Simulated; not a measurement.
Data:

KRb₂RhF₆:
```yaml
crystal:
  lattice:
    - [0.00000, 4.45110, 4.45110]
    - [4.45110, 0.00000, 4.45110]
    - [4.45110, 4.45110, 0.00000]
  atoms:
    - { symbol: K, position: [0.50000, 0.50000, 0.50000] }
    - { symbol: Rb, position: [0.75000, 0.75000, 0.75000] }
    - { symbol: Rb, position: [0.25000, 0.25000, 0.25000] }
    - { symbol: Rh, position: [0.00000, 0.00000, 0.00000] }
    - { symbol: F, position: [0.77762, 0.22238, 0.22238] }
    - { symbol: F, position: [0.22238, 0.77762, 0.77762] }
    - { symbol: F, position: [0.22238, 0.77762, 0.22238] }
    - { symbol: F, position: [0.77762, 0.22238, 0.77762] }
    - { symbol: F, position: [0.22238, 0.22238, 0.77762] }
    - { symbol: F, position: [0.77762, 0.77762, 0.22238] }
```

This is the r²SCAN-relaxed structure.

Problem. All from plane-wave PAW r²SCAN, unless another level is named. Estimate the Bader charges.

Solution. K +0.89, Rb +0.92, Rh +1.65, F -0.73 e.

Space group Fm-3m. The first step of the workflow began from a Materials Project structure, measured or hypothetical; the Crystallography Open Database files this formula in space group No. 225, but the cells were not matched. Its standing as an ambient phase is unchecked. The cell was relaxed with r²SCAN under the symmetry of its start; its stability against distortions is not shown here. No spin polarisation was allowed.

Potentials: the later of the program's two PAW sets.
